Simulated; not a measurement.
Input file for the unnamed code:

Unnamed-code input:
```yaml
crystal:
  lattice:
    - [6.870332275, 0.0, 0.0]
    - [-3.4351661375, 5.9498822826, 0.0]
    - [0.0, 0.0, 4.2148]
  atoms:
    - { symbol: Er, position: [0.0, 0.66407, 0.0], spin: 3.0 }
    - { symbol: Er, position: [0.66407, 0.0, 0.0], spin: 3.0 }
    - { symbol: Er, position: [0.33593, 0.33593, 0.0], spin: 3.0 }
    - { symbol: Si, position: [0.6666666667, 0.3333333333, 0.5], spin: 0.0 }
    - { symbol: Si, position: [0.3333333333, 0.6666666667, 0.5], spin: 0.0 }
    - { symbol: Si, position: [0.0, 0.31773, 0.5], spin: 0.0 }
    - { symbol: Si, position: [0.31773, 0.0, 0.5], spin: 0.0 }
    - { symbol: Si, position: [0.68227, 0.68227, 0.5], spin: 0.0 }
kpoints:
  mp_grid: { grid: [4, 4, 6] }
basis: { xc_grid: 2 }
hamiltonian:
  xc: pbe
  pseudopotentials: { paw: { folder: ./paw }, kind: paw }
magnetization: { spin_polarized: true }
scf:
  occupations: { method: gaussian, width: 0.05 }
relax:
  f_tol: 0.02
  max_steps: 150
  cell: {}
output: { eigenvalues: true, populations: true }
```

Output (shortened):

```
WARN where an SCF of this run starts from atoms to list the orders of its open shells, Er (sites 0, 1, 2, from 0) starts with 2.48 μB on its 4f shell and 0.48 …
Relaxation: its limit of steps is 150 (relax.max_steps)
Er: projections on atomic orbitals take those of the free atom [Kr 4d10] 4f12 5s2 5p6 5d0 6s2, of charge +0.00 (hamiltonian.pseudopotentials.projection_atoms) …
Pseudopotentials: kind: paw
Pseudopotential: Er, paw, valence charge 22
Pseudopotential: Si, paw, valence charge 4
Functional definition: PBE
Crystal: 8 atoms, lattice volume = 172.291 Å³
Basis set: ecut = 420 eV, 3339 PW (Γ), exchange–correlation on 96×96×60 points (8 copies of the dense FFT grid, shifted against one another)
Bands: 57, of which v1, the nominal top of the filled ones, is band 43 counted from 1 (42 counted from 0)
Symmetry: 12 space group operations
Space group: P-62m (ITA 189), of the structure as read, at distance tolerance 5.6e-5 Å
k-points: 16 of 96 (time reversal used)
Initial density: superposition of atomic densities (chi_scale 0.1, normalization cell, long waves kept (reshape's long-wave potential 0.00 eV rms))
Starting moments: Σ|m| = 9 μB on 3 of 8 sites
Initial wavefunctions: pseudopotential atomic-orbital guess
Eigensolver: davidson
Functional: x = pbe(κ = 0.804, μ = 0.2195149727645171), c = pbe(β = 0.06672455060314922)
Mixer restart at iter 1: flushing history
all-band conjugate gradients solve this SCF's bands
spin=Collinear: Kerker preconditioning applied to the charge; magnetization (m = ρ↑ − ρ↓) channel mixes plain (no charge-response kernel on spin).
Mixer restart at iter 5: flushing history
Mixer restart at iter 14: flushing history
Mixer restart at iter 18: flushing history
Mixer restart at iter 21: flushing history
Mixer restart at iter 25: flushing history
SCF 1 converged in 30 iterations: F = -39447.398724 eV  dr2 = 3.94e-8
relax step   1: F+E_penalty+E_count = -39447.39872373 eV  Δ(F+E_penalty+E_count) = +0.000e0 eV  max|allowed force component| = 5.507e-1 eV/Å  Δτ_max = 0.0000 Å  P = -2.723 GPa  Ω = 172.291 Å³  (30 SCF iters, dr2 threshold 1.00e-7 eV, accepted)
density extrapolation: transplant  |δρ|_rms = 6.482e-2 e/Å³  SAD shift = 4.465e-1 e/Å³
Crystal: 8 atoms, lattice volume = 155.944 Å³
Basis set: ecut = 420 eV, 3049 PW (Γ), exchange–correlation on 96×96×60 points (8 copies of the dense FFT grid, shifted against one another)
Initial density: handed on by an earlier stage of this run
Starting moments: Σ|m| = 9 μB on 3 of 8 sites; this step starts from the density that it was given
Initial wavefunctions: those handed on with the density
spin=Collinear: Kerker preconditioning applied to the charge; magnetization (m = ρ↑ − ρ↓) channel mixes plain (no charge-response kernel on spin).
SCF 2 converged in 12 iterations: F = -39447.674956 eV  dr2 = 7.19e-7
relax step   2: F+E_penalty+E_count = -39447.67495646 eV  Δ(F+E_penalty+E_count) = -2.762e-1 eV  max|allowed force component| = 4.200e-1 eV/Å  Δτ_max = 0.1662 Å  P = +2.467 GPa  Ω = 155.944 Å³  energy of the carried Pulay correction = +1.026e-3 eV  (12 SCF …
density extrapolation: transplant  |δρ|_rms = 7.471e-2 e/Å³  SAD shift = 9.522e-2 e/Å³
Crystal: 8 atoms, lattice volume = 157.495 Å³
Basis set: ecut = 420 eV, 3037 PW (Γ), exchange–correlation on 96×96×60 points (8 copies of the dense FFT grid, shifted against one another)
spin=Collinear: Kerker preconditioning applied to the charge; magnetization (m = ρ↑ − ρ↓) channel mixes plain (no charge-response kernel on spin).
SCF 3 converged in 11 iterations: F = -39447.780208 eV  dr2 = 6.53e-8
relax step   3: F+E_penalty+E_count = -39447.78020757 eV  Δ(F+E_penalty+E_count) = -1.053e-1 eV  max|allowed force component| = 2.442e-1 eV/Å  Δτ_max = 0.0699 Å  P = +0.795 GPa  Ω = 157.495 Å³  energy of the carried Pulay correction = +9.243e-4 eV  (11 SCF …
density extrapolation: transplant  |δρ|_rms = 7.379e-2 e/Å³  SAD shift = 2.354e-2 e/Å³
Crystal: 8 atoms, lattice volume = 159.750 Å³
Basis set: ecut = 420 eV, 3073 PW (Γ), exchange–correlation on 96×96×60 points (8 copies of the dense FFT grid, shifted against one another)
spin=Collinear: Kerker preconditioning applied to the charge; magnetization (m = ρ↑ − ρ↓) channel mixes plain (no charge-response kernel on spin).
SCF 4 converged in 10 iterations: F = -39447.791527 eV  dr2 = 1.79e-7
relax step   4: F+E_penalty+E_count = -39447.79152689 eV  Δ(F+E_penalty+E_count) = -1.132e-2 eV  max|allowed force component| = 5.734e-2 eV/Å  Δτ_max = 0.0562 Å  P = -1.004 GPa  Ω = 159.750 Å³  energy of the carried Pulay correction = +7.780e-4 eV  (10 SCF …
density extrapolation: transplant  |δρ|_rms = 7.253e-2 e/Å³  SAD shift = 5.454e-2 e/Å³
Crystal: 8 atoms, lattice volume = 157.113 Å³
Basis set: ecut = 420 eV, 3015 PW (Γ), exchange–correlation on 96×96×60 points (8 copies of the dense FFT grid, shifted against one another)
spin=Collinear: Kerker preconditioning applied to the charge; magnetization (m = ρ↑ − ρ↓) channel mixes plain (no charge-response kernel on spin).
Mixer restart at iter 3: flushing history
SCF 5 converged in 10 iterations: F = -39447.807423 eV  dr2 = 3.55e-7
relax step   5: F+E_penalty+E_count = -39447.80742292 eV  Δ(F+E_penalty+E_count) = -1.590e-2 eV  max|allowed force component| = 1.366e-2 eV/Å  Δτ_max = 0.0372 Å  P = -0.121 GPa  Ω = 157.113 Å³  energy of the carried Pulay correction = +9.492e-4 eV  (10 SCF …
density extrapolation: transplant  |δρ|_rms = 7.416e-2 e/Å³  SAD shift = 2.156e-3 e/Å³
Crystal: 8 atoms, lattice volume = 156.983 Å³
Basis set: ecut = 420 eV, 3013 PW (Γ), exchange–correlation on 96×96×60 points (8 copies of the dense FFT grid, shifted against one another)
spin=Collinear: Kerker preconditioning applied to the charge; magnetization (m = ρ↑ − ρ↓) channel mixes plain (no charge-response kernel on spin).
SCF 6 converged in 7 iterations: F = -39447.807800 eV  dr2 = 1.33e-8
relax step   6: F+E_penalty+E_count = -39447.80779951 eV  Δ(F+E_penalty+E_count) = -3.766e-4 eV  max|allowed force component| = 4.817e-3 eV/Å  Δτ_max = 0.0062 Å  P = +0.005 GPa  Ω = 156.983 Å³  energy of the carried Pulay correction = +9.577e-4 eV  (7 SCF …
Crystal: 8 atoms, lattice volume = 156.983 Å³
Basis set: ecut = 420 eV, 3013 PW (Γ), exchange–correlation on 90×90×60 points (8 copies of the dense FFT grid, shifted against one another)
Initial wavefunctions: pseudopotential atomic-orbital guess (no wavefunctions were taken with the density)
spin=Collinear: Kerker preconditioning applied to the charge; magnetization (m = ρ↑ − ρ↓) channel mixes plain (no charge-response kernel on spin).
SCF 7 converged in 9 iterations: F = -39447.806980 eV  dr2 = 1.93e-11
relax step   7: F+E_penalty+E_count = -39447.80697955 eV  Δ(F+E_penalty+E_count) = +8.200e-4 eV  max|allowed force component| = 4.735e-3 eV/Å  Δτ_max = 0.0000 Å  P = +0.003 GPa  Ω = 156.983 Å³  stress off target by 3.35e-3 GPa  SCF on the basis re-selected at …
the relaxation's final electronic state is not compared with the one that a single-point calculation of its input finds at the relaxed geometry …
SCF converged after 9 iterations
Magnetization: 7.4901 μB (46.7451 up, 39.2549 down)
Absolute magnetization: 7.9515 μB (∫|ρ↑−ρ↓|, with the PAW one-centre terms)
Spin contamination: 0.2258 ħ² per cell (⟨S²⟩ above its minimum at these occupations)
Per-site moments (μB) at R_I (Å): [(2.562766713714567, 1.2270394607565533), (2.5627667137145687, 1.2270394607565533), (2.562766713714567, 1.2270394607565536), (-0.017746033875873635, 0.9990230773225095), (-0.017746033875873295, 0.9990230773225101), …
Free energy (F): -39447.806980 eV
Harris-Foulkes:  -39447.806980 eV  (|F-HF|=1.46e-11)
Internal energy: -39447.795725 eV  (E = F + TS)
E sigma→0 (E₀):  -39447.801352 eV
Entropy (-TS):   -0.011255 eV (-1.407 meV/atom)
Fermi energy:    11.891334 eV
--- Per-component energies (eV) ---
  E_band       = 134.104481
  E_kinetic    = 1230.391136
  E_local      = -15815.012172  (includes V_loc(G=0)·N_el)
  E_nonlocal   = 3077.393509
  E_hartree    = 6787.973843
  E_xc         = -788.897112
  E_vxc        = -826.494213  (∫ρ·V_xc dr)
  E_paw        = -24326.406669  (= ΣΔE_a)
  E_vpaw       = -1108.122265  (= ΣTr[D̂ρ^β])
  E_aug_tail   = 0.000122  (compensation charges beyond the density's cutoff)
  E_ewald      = -9613.238382
  E_smearing   = -0.011255  (= −TS)
  E_closure    = 0.000000  (closes the sum)
  Σ components = -39447.806980   (vs F -39447.806980, Δ=0.00e0)
--- Forces (eV/Å), atoms counted from 1 ---
  atom   1  Er     0.00236760    -0.00410080     0.00000000
  atom   2  Er    -0.00473520     0.00000000     0.00000000
  atom   3  Er     0.00236760     0.00410080     0.00000000
  atom   4  Si     0.00000000     0.00000000     0.00000000
  atom   5  Si     0.00000000     0.00000000     0.00000000
  atom   6  Si     0.00056795    -0.00098373     0.00000000
  atom   7  Si    -0.00113591     0.00000000     0.00000000
  atom   8  Si     0.00056795     0.00098373     0.00000000
  max |Σ_I F_I| component: 4.29e-17 eV/Å
--- Stress (GPa, compression-positive) ---
        0.003347       0.000000       0.000000
        0.000000       0.003347       0.000000
        0.000000       0.000000       0.003007
  P = ⅓ Tr σ = 0.0032 GPa (0.032 kbar)
  The stress holds the Pulay correction. Without it, at fixed plane waves, as pw.x and ABINIT print it: P = -0.0062 GPa
  The stress includes an estimate of the error left by incomplete SCF convergence (largest component 0.0001 GPa).
--- Band table (eV; the first three rows and the last of 32) ---
  k-point 0 ↑: bands = ["-37.4072", "-37.3921", "-37.3921", "-11.6052", "-11.5195", "-11.5195", "-11.4620", "-11.4344", "-11.4048", "-11.4048", "-11.3150", "-11.3150", "0.5842", "4.0540", "4.3070", "4.3070", "6.1514", "6.5852", "6.5852", "8.7244", "8.7392", …
  k-point 1 ↑: bands = ["-37.4067", "-37.3917", "-37.3917", "-11.6001", "-11.5154", "-11.5154", "-11.4915", "-11.4313", "-11.4260", "-11.4260", "-11.3131", "-11.3131", "0.8096", "3.9669", "4.2682", "4.2682", "6.1474", "6.8677", "6.8677", "8.4049", "8.7345", …
  k-point 2 ↑: bands = ["-37.4059", "-37.3910", "-37.3910", "-11.5899", "-11.5494", "-11.5072", "-11.5072", "-11.4679", "-11.4679", "-11.4253", "-11.3094", "-11.3094", "1.3379", "3.7981", "4.1885", "4.1885", "6.1390", "7.0281", "7.5307", "7.5307", "8.7200", …
  k-point 15 ↓: bands = ["-36.2776", "-36.2723", "-36.2685", "-10.8050", "-10.7968", "-10.7640", "-10.7571", "-10.7467", "-10.6632", "-10.6035", "-10.5583", "-10.5458", "2.0913", "2.5546", "3.4026", "5.8041", "6.7390", "7.4279", "8.4130", "8.4734", "8.6852", …
  band table: 57 of 57 bands, residual norms ≤ 1.0e-3 eV
--- Relaxed structure (6 steps of the walk, 6 accepted, 1 SCFs on fresh bases) ---
  F+E_penalty+E_count = -39447.80697955 eV   max|allowed force component| = 4.735e-3 eV/Å   (the final SCF, on the basis selected at the relaxed cell)
to start a new deck from the relaxed geometry:
  cell:  # Å, volume = 156.9833 Å³
    - [6.580749702663762, 0.0, 0.0]
    - [-3.290374851331881, 5.699096418453709, 0.0]
    - [0.0, 0.0, 4.185739300187726]
  atoms:
    - { symbol: Er, position: [-5.551115123125783e-17, 0.6408819522679341, 0.0] }
    - { symbol: Er, position: [0.6408819522679342, -5.831118645998487e-19, 0.0] }
    - { symbol: Er, position: [0.3591180477320658, 0.3591180477320658, 0.0] }
    - { symbol: Si, position: [0.6666666666666667, 0.3333333333333333, 0.5] }
    - { symbol: Si, position: [0.33333333333333326, 0.6666666666666666, 0.5] }
    - { symbol: Si, position: [-5.551115123125783e-17, 0.2717274335280496, 0.5] }
    - { symbol: Si, position: [0.27172743352804973, -5.831118645998487e-19, 0.5] }
    - { symbol: Si, position: [0.7282725664719503, 0.72827256647195, 0.5] }
--- Löwdin populations: 8 sites ---
  site symbol       q [e]    m [muB]
     0     Er     22.1174     2.5279
     1     Er     22.1174     2.5279
     2     Er     22.1174     2.5279
     3     Si      3.8523    -0.0178
     4     Si      3.8523    -0.0178
     5     Si      3.8816    -0.0234
     6     Si      3.8816    -0.0234
     7     Si      3.8816    -0.0234
  spilling = 0.003472 (of n_electrons = 86.000000)
```

Cost: around 5 core-minutes (rough) on shared cores.

The start of the workflow was typed in or built on a structure type; neither database checked (COD, Materials Project) lists it. Its standing as an ambient phase is unchecked. The cell was relaxed with PBE under the symmetry of its start; its stability against distortions is not shown here. The runs shown start from the moments given; the last run of the workflow is ferromagnetic, the only order run, not a proven ground state. Caveat: open 4f shells can settle in a state that is not the lowest. No Hubbard U is applied. Spin–orbit coupling is left out wherever it is not named.

Potentials: the earlier of the program's two PAW sets.

The unnamed code is a plane-wave DFT program.
